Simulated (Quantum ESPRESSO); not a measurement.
Field gradients of AlTlClF3 from the PAW reconstruction of the field gradient on a scalar-relativistic PBE ground state (a modified build of Quantum ESPRESSO, JTH datasets). The input of pw.x:

```
&CONTROL
  calculation = 'scf'
  prefix = 'x'
  pseudo_dir = './pseudo'
  outdir = './out'
  tprnfor = .true.
/
&SYSTEM
  ibrav = 0
  nat = 6
  ntyp = 4
  ecutwfc = 50
  ecutrho = 200
  occupations = 'fixed'
  nbnd = 26
/
&ELECTRONS
  conv_thr = 1e-11
/
ATOMIC_SPECIES
Al 26.982 Al.GGA_PBE-JTH.UPF
Tl 204.380 Tl.GGA_PBE-JTH.UPF
Cl 35.450 Cl.GGA_PBE-JTH.UPF
F 18.998 F.GGA_PBE-JTH.UPF
CELL_PARAMETERS angstrom
    3.716687933000     0.000000000000     0.000000000000
    0.000000000000     3.716687933000     0.000000000000
    0.000000000000     0.000000000000     7.396500219000
ATOMIC_POSITIONS crystal
Al     0.000000000000     0.000000000000     0.025084142100
Tl     0.500000000000     0.500000000000     0.458853573200
Cl     0.000000000000     0.000000000000     0.708491388400
F      0.000000000000     0.000000000000     0.265466569800
F      0.500000000000     0.000000000000     0.021052163300
F      0.000000000000     0.500000000000     0.021052163300
K_POINTS automatic
6 6 4 0 0 0
```
The cell was made here from a computed Materials Project entry: one of 4 F replaced by Cl, cell and atoms relaxed (PBE without dispersion, pw.x of Quantum ESPRESSO, symmetry kept). The parent is AlTlF4 in P4/mmm; whether this form has been observed was not checked. The swapped cell is a model, not a known phase. Stability against distortions was not tested.

Vzz is the sum of three terms, each taken along its main axis: the smooth valence density, the ions (nucleus and frozen core) with the augmentation charges of all other spheres, and the all-electron minus smooth density in the atom's own sphere. The split hangs on the datasets.  Cores are frozen. Against all-electron runs on small test molecules, this scheme's |Vzz| missed by −7 % on Al, −3 to −9 % on Cl, −6 to +4 % (−29 % in KF) on F. Tl had no test against all-electron runs. Spin–orbit coupling is left out, a limit on Tl.

| site | smooth valence density | ions and other spheres | own sphere | Vzz (a.u.) |
|---|---|---|---|---|
| Al (atom 1) | 0.128 | -0.146 | … | … |
| Tl (atom 2) | -0.040 | 0.039 | … | … |
| Cl (atom 3) | -0.096 | 0.162 | … | … |
| F1 (atom 4) | -0.080 | 0.204 | … | … |
| F2 (atoms 5, 6) | -0.176 | 0.418 | … | … |

Complete the blanks.


- Al (atom 1), own sphere: -0.124
- Al (atom 1), Vzz (a.u.): -0.141
- Tl (atom 2), own sphere: 0.079
- Tl (atom 2), Vzz (a.u.): 0.077
- Cl (atom 3), own sphere: 0.912
- Cl (atom 3), Vzz (a.u.): 0.978
- F1 (atom 4), own sphere: 0.568
- F1 (atom 4), Vzz (a.u.): 0.692
- F2 (atoms 5, 6), own sphere: 1.150
- F2 (atoms 5, 6), Vzz (a.u.): 1.392
